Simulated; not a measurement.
## Cu3Pt (Cu3Au type), energy over volume and axial ratio

Cu$_{3}$Pt (Cu3Au type), conventional cell a = b = c = 3.728 Å, α = β = γ = 90.00°. The calculation uses the primitive cell of 4 atoms, to which meshes and values per cell refer.

Two coordinates are scanned: the volume, and the ratio of the stretch along z (the conventional c axis) to the stretch across it. Atoms keep their fractional coordinates.

Computed with PBE (plane waves to 420 eV, PAW, scalar-relativistic). k mesh 13×13×13 (Γ-centred), Fermi-Dirac smearing 0.05 eV. E stands for the smeared free energy. Compression counts positive. With partly filled bands, the response to shear is sensitive to the k mesh, so small differences along c/a are uncertain. Cu3Pt is run without spin polarisation. Cu3Pt was relaxed with its symmetry unable to fall. Spin-orbit coupling is left out, though Pt is heavy. The zero of ΔE is the relaxed starting cell.

ΔE (meV/atom), with V/V₀ across and (c/a)/(c/a)₀ down:

| (c/a)/(c/a)₀ \ V/V₀ | 0.920 | 0.960 | 1.000 | 1.040 | 1.080 |
|---|---|---|---|---|---|
| 0.920 | 62 | 22 | 9 | 19 | 45 |
| 0.960 | 54 | 14 | 2 | 12 | 39 |
| 1.000 | 52 | 12 | 0 | 10 | 37 |
| 1.040 | 55 | 15 | 3 | 13 | 39 |
| 1.080 | 65 | 24 | 12 | 21 | 47 |

σxx (GPa), with V/V₀ across and (c/a)/(c/a)₀ down:

```csv
(c/a)/(c/a)₀ \ V/V₀,0.920,0.960,1.000,1.040,1.080
0.920,16.0,6.4,-1.1,-6.9,-11.4
0.960,16.6,6.9,-0.6,-6.5,-11.1
1.000,17.4,7.6,0.0,-6.0,-10.6
1.040,18.5,8.7,1.0,-5.1,-9.8
1.080,20.3,10.2,2.3,-3.9,-8.7
```

Read from the data:

Lowest place on the grid: V/V₀ = 1.000, (c/a)/(c/a)₀ = 1.000 (0 meV/atom). Highest place on the grid: V/V₀ = 0.920, (c/a)/(c/a)₀ = 1.080 (65 meV/atom).

(A scan under strain: stresses follow from slopes of the energy per volume, elastic moduli from its curvatures.)
